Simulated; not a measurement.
## CsCl-type RaSe

Method: r²SCAN, scalar-relativistic; no spin polarisation; PAW, 600 eV, Γ-centred 6×6×6 mesh. The datasets are the program's generated set soft_2.

```xyz
2
Lattice="4.0839 0.0000 0.0000 0.0000 4.0839 0.0000 0.0000 0.0000 4.0839" Properties=species:S:1:pos:R:3 pbc="T T T"
Ra    0.0000    0.0000    0.0000
Se    2.0419    2.0419    2.0419
```

This is a trial structure: the heavier alkaline earths' oxides and chalcogenides take the rock-salt structure.

Masses typed (u): Ra 226.0.

Question: What is the static dielectric tensor, the lattice's part included?

Answer: 24.06 (isotropic)

An ε∞ of 5.84 means a refractive index of √ε∞ = 2.42 below the gap, far above the lattice modes.

With one infrared-active mode the Lyddane–Sachs–Teller relation ties the modes to the static constant, ε0 = 24.06, which is built from the same mode and Born charges: ω_LO = ω_TO √(ε0/ε∞) = 74.7 × √(24.06/5.84) = 152 cm⁻¹, and the run has a mode at 152 cm⁻¹.

The mean Born charge of Ra is 2.87 against a formal +2. It exceeds the formal charge because moving the ion changes its mixing with the anions' p states, and electrons flow along the bond.

Semilocal functionals make the gap too small and so ε∞ somewhat too large. For elements this heavy, spin–orbit coupling would shift levels and gaps; it isn't included here. The program warned that the mesh may be too coarse for the response to a field.

Timing: the r2SCAN phonon run behind this needed 65 s (wall time) on 4 threads of Arm Neoverse V2, with a peak memory of 2.4 GiB. The command was `dft run input.yaml --threads 4 --pin off --max-ram 8192MiB --backend cpu --events-out ev --progress --plain --runs-dir out`. The host was shared with other jobs. The program was a development build.
